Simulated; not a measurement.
**MgAgF3: a vibration from a frozen displacement**

These are results of DFT PBE, scalar-relativistic, plane waves, PAW, not measurements. Cutoff 420 eV, Γ-centred 8×8×8 k-points, Gaussian smearing of 0.05 eV. No spin polarisation. Energies are free energies at this smearing, counted from the undisturbed cell; pressure is positive in compression.

Zero of the scan (as given, not relaxed at this level; it stands at 0.0 GPa, and it needn't be the usual structure):

```
CELL_PARAMETERS angstrom
3.98822 0.00000 0.00000
0.00000 3.98822 0.00000
0.00000 0.00000 3.98822
ATOMIC_POSITIONS crystal
Mg 0.00000 0.00000 0.00000
Ag 0.50000 0.50000 0.50000
F 0.50000 0.00000 0.00000
F 0.00000 0.50000 0.00000
F 0.00000 0.00000 0.50000
```

Every Mg atom is moved by x along the Cartesian unit vector (-0.577, -0.577, -0.577); the cell and all other atoms stay fixed. The cell's volume is 63.44 Å³; the moved atoms weigh 24.305 u together and the others 164.863 u. Some rows repeat others by symmetry and weren't run.

| x (Å) | ΔE (meV/cell) | total force on the moved atoms along the move (eV/Å) | pressure (GPa) |
| --- | --- | --- | --- |
| -0.2000 | 179.58 | 1.7902 | 1.4509 |
| -0.1750 | 137.58 | 1.5691 | 1.1053 |
| -0.1500 | 101.13 | 1.3465 | 0.8038 |
| -0.1250 | 70.26 | 1.1232 | 0.5472 |
| -0.1000 | 44.98 | 0.8991 | 0.3362 |
| -0.0750 | 25.30 | 0.6746 | 0.1714 |
| -0.0500 | 11.25 | 0.4498 | 0.0534 |
| -0.0250 | 2.81 | 0.2250 | -0.0176 |
| 0.0000 | 0.00 | 0.0000 | -0.0413 |
| 0.0250 | 2.81 | -0.2250 | -0.0176 |
| 0.0500 | 11.25 | -0.4498 | 0.0534 |
| 0.0750 | 25.30 | -0.6746 | 0.1714 |
| 0.1000 | 44.98 | -0.8991 | 0.3362 |
| 0.1250 | 70.26 | -1.1232 | 0.5472 |
| 0.1500 | 101.13 | -1.3465 | 0.8038 |
| 0.1750 | 137.58 | -1.5691 | 1.1053 |
| 0.2000 | 179.58 | -1.7902 | 1.4509 |

Q: What frequency belongs to this motion?

A: The force constant is k = −dF/dx = 9.000 eV/Å², from the parabola through x = -0.0250, 0 and 0.0250. In every cell the moved atoms swing against the rest, so the mass is μ = m₁m₂/(m₁ + m₂) = 21.182 u, and ν̃ = 521.5 cm⁻¹ × √(|k|/μ) = 340 cm⁻¹. The pattern needn't be a normal mode: ν̃² is then a weighted mean of the squared nonzero frequencies at the zone centre of this cell, taken without macroscopic field, so it lies between the lowest and the highest of them.

Q: How far does the harmonic law reach?

A: At x = -0.200 Å, kx²/2 = 179.99 meV against the computed 179.58 meV (-0.2 %): the well is still close to harmonic there.

Q: The pressure changes with x². What does that say about the frequency under compression?

A: With E = k(V)x²/2, k ∝ V^(−2γ) and x scaling with the cell as V^(1/3), P − P0 = −∂E/∂V = (2γ − 2/3) ΔE/V. At x = 0.0500 Å, V(P − P0) = 63.44 × 0.09470 / 160.2 eV = 37.49 meV and ΔE = 11.25 meV, so γ = 1/3 + V(P − P0)/(2ΔE) = 2.00. This is the Grüneisen parameter of the motion under uniform scaling of the cell: shrinking the cell evenly by 1 % in volume raises the frequency by about 2.00 %.

Many cubic perovskites lower their energy by tilts or polar distortions; a scan of this one displacement doesn't rule them out.

Timing: 9 of the runs behind this (PBE single point; inputs of 5 atoms) needed 3.9 to 13 s of wall time each (median 12 s), on one thread (processor not recorded). Launch command: `dft run input.yaml --threads 1 --pin off --max-ram 1228MiB --backend cpu --events-out ev --progress --plain --runs-dir out`. The program was a development build.
